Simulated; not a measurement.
NbC (rock salt)

```
CELL_PARAMETERS angstrom
      0.00000     2.24093     2.24093
      2.24093     0.00000     2.24093
      2.24093     2.24093     0.00000
ATOMIC_POSITIONS crystal
  C  0.00000 0.00000 0.00000
  Nb 0.50000 0.50000 0.50000
```

In this cell atom 1 (C, nearest neighbour Nb at 2.241 Å; its periodic images, 3.2 Å or more away, move with it) is moved by s along Cartesian [110], unit vector (0.707, 0.707, 0.000); all other atoms and the cell stay fixed.

These are r2SCAN (plane waves to 500 eV, PAW, scalar-relativistic) values and carry that method's errors. k mesh 14×14×14 (Γ-centred), Fermi-Dirac smearing 0.05 eV. E stands for the smeared free energy. With partly filled bands, energies and forces of such displacements shift with the k mesh and the smearing. NbC is run without spin polarisation. NbC was relaxed with its symmetry unable to fall. The zero of ΔE is the undisplaced structure.

Q: Give the computed ΔE (meV/cell) at s (Å) = -0.132, -0.088, -0.044, 0.044, 0.088, 0.132, 0.176, 0.220.

A: 
```csv
s (Å),ΔE (meV/cell)
-0.132,88
-0.088,39
-0.044,10
0.044,10
0.088,39
0.132,88
0.176,158
0.220,247
```

(For displaced atoms, the force is minus the slope of the energy, and its curvature is a force constant, which sets phonon frequencies.)
